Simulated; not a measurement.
hypothetical BN (space group P6/mmm)

```xyz
2
Lattice="4.5379 0.0000 0.0000 -2.2689 3.9299 0.0000 0.0000 0.0000 2.6220" Properties=species:S:1:pos:R:3 pbc="T T T"
B      0.0000     0.0000     1.3110
N      0.0000     0.0000     0.0000
```

This relaxed cell (volume V₀) is scaled evenly in all directions, its shape held. Symmetry pins the atoms to their sites.

These are PBE (plane waves to 420 eV, PAW, scalar-relativistic) values and carry that method's errors. k mesh 8×8×12 (Γ-centred), Fermi-Dirac smearing 0.05 eV. Energies are smeared free energies. Compression counts positive. With the shape held, the modulus is that of even scaling; a crystal free to change shape is softer. This cell holds straight B–N chains along c, 4.54 Å apart, and nearly all the stress under scaling lies along them: the modulus reflects the stiffness of the chains, and the pressure is the mean over the three directions, not a hydrostatic one. PBE has no dispersion correction here, so the spacing of the chains is uncertain. BN was placed on a known structure type and relaxed into this cell; in this space group it isn't among the measured cells at hand, so it is a hypothetical phase, unless it forms under other conditions; the measured ambient cells at hand have space group No. 186 or 194 or 216. BN was relaxed with its symmetry unable to fall. The relaxation of BN began in P3_121 and ended in this group. The zero of ΔE is the relaxed starting cell.

```json
[
 {"V (Å³/atom)": "21.042", "ΔE (meV/atom)": "72.0"},
 {"V (Å³/atom)": "21.509", "ΔE (meV/atom)": "withheld"},
 {"V (Å³/atom)": "21.977", "ΔE (meV/atom)": "24.4"},
 {"V (Å³/atom)": "22.445", "ΔE (meV/atom)": "10.5"},
 {"V (Å³/atom)": "22.912", "ΔE (meV/atom)": "2.6"},
 {"V (Å³/atom)": "23.380", "ΔE (meV/atom)": "0.0"},
 {"V (Å³/atom)": "23.847", "ΔE (meV/atom)": "2.4"},
 {"V (Å³/atom)": "24.315", "ΔE (meV/atom)": "9.3"},
 {"V (Å³/atom)": "24.783", "ΔE (meV/atom)": "20.3"},
 {"V (Å³/atom)": "25.250", "ΔE (meV/atom)": "35.2"},
 {"V (Å³/atom)": "25.718", "ΔE (meV/atom)": "53.5"}
]
```

Question: Fit a third-order Birch-Murnaghan form (E₀, V₀, B₀, B₀′ free) to the given rows and predict ΔE at V = 21.509.

Answer: Least squares on the 10 given rows: ΔE = E₀ + (9V₀B₀/16)·y²·[2 + (B₀′ − 4)y], y = (V₀/V)^(2/3) − 1, with V₀ = 23.382 Å³/atom, B₀ = 84.54 GPa (160.2 GPa = 1 eV/Å³; the term in eV is multiplied by 1000), B₀′ = 3.40, E₀ = 0.01 meV/atom; root-mean-square residual 0.02 meV/atom. At 21.509 the fit gives 44.7 meV/atom; the calculation gives 44.7 meV/atom, the same to the digits shown. For the pressure the fit gives 8.1 GPa against the computed 8.1 GPa.

(Under strain, the slope of the energy per volume gives the stress and its curvature an elastic modulus.)
